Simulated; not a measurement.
# Calculated electric field gradients for Li5BO4

The cell is a computed structure from the Materials Project (it need not be an observed phase), its atoms then relaxed with PBE in this cell.

```
CELL_PARAMETERS angstrom
5.97488 0.00000 0.00000
0.00000 6.09052 0.00000
0.00000 0.00000 4.57481
ATOMIC_POSITIONS crystal
Li 0.75994 0.80053 0.25830
Li 0.24006 0.80053 0.25830
Li 0.50000 0.00000 0.82543
Li 0.75994 0.19947 0.25830
Li 0.24006 0.19947 0.25830
Li 0.74006 0.30053 0.74170
Li 0.25994 0.30053 0.74170
Li 0.00000 0.50000 0.17457
Li 0.74006 0.69947 0.74170
Li 0.25994 0.69947 0.74170
B 0.00000 0.00000 0.77977
B 0.50000 0.50000 0.22023
O 0.00000 0.79161 0.96694
O 0.78709 0.00000 0.59632
O 0.21291 0.00000 0.59632
O 0.00000 0.20839 0.96694
O 0.50000 0.29161 0.03306
O 0.71291 0.50000 0.40368
O 0.28709 0.50000 0.40368
O 0.50000 0.70839 0.03306
```

Atom numbers follow the list; atoms alike are taken as one site, whose name carries the number of the first.

All values are calculated (DFT, r2SCAN, plane waves and PAW, scalar-relativistic, 500 eV cutoff, Γ-centred 4×4×5 k-points, Fermi–Dirac smearing 0.02 eV), not measured.

Conventions: |V_zz| ≥ |V_yy| ≥ |V_xx|, η = (V_xx − V_yy)/V_zz, C_Q = eQV_zz/h. Directions are in the Cartesian axes of the cell vectors above, for the atom listed; none is given where the gradient is under 0.02 or η is above 0.95.

| site | first atom | first shell | V_zz (10²¹ V/m²) | η | direction of V_zz (x, y, z) |
| --- | --- | --- | --- | --- | --- |
| Li1 | 1 | 4 O at 1.95–1.97 Å; also 1 O at 3.16 Å | 0.24 | 0.46 | -0.48 0.80 -0.36 |
| Li3 | 3 | 4 O at 2.01 Å; also 4 O at 3.31 Å | -0.11 | 0.13 | 1.00 0.00 0.00 |
| B | 11 | 4 O at 1.52–1.53 Å | -0.13 | 0.12 | 1.00 0.00 0.00 |
| O13 | 13 | 1 B at 1.53 Å, 5 Li at 1.95–2.01 Å; also 4 Li at 3.16–3.31 Å | 7.11 | 0.23 | 0.00 0.86 -0.51 |
| O14 | 14 | 1 B at 1.52 Å, 5 Li at 1.97–2.01 Å; also 2 Li at 3.27 Å | 6.85 | 0.02 | 0.85 0.00 0.53 |

At O13 and O14 V_zz points along its shortest bond, to B (within 4°) in each case.

At this cell the principal stresses reach 5 GPa in size with r2SCAN, which can matter for small gradients. With these PAW files V_zz is typically within 2 to 3 % of all-electron values, but misses above 10 % occur on Li.

The run took 56 s of wall time (56 s of CPU time) and 0.82 GiB at its peak, on 1 thread of Arm Neoverse V1 (aarch64; 8 cores open to the job, memory cap 2.5 GiB, no GPU), a shared host with a load of 0.6 a core.
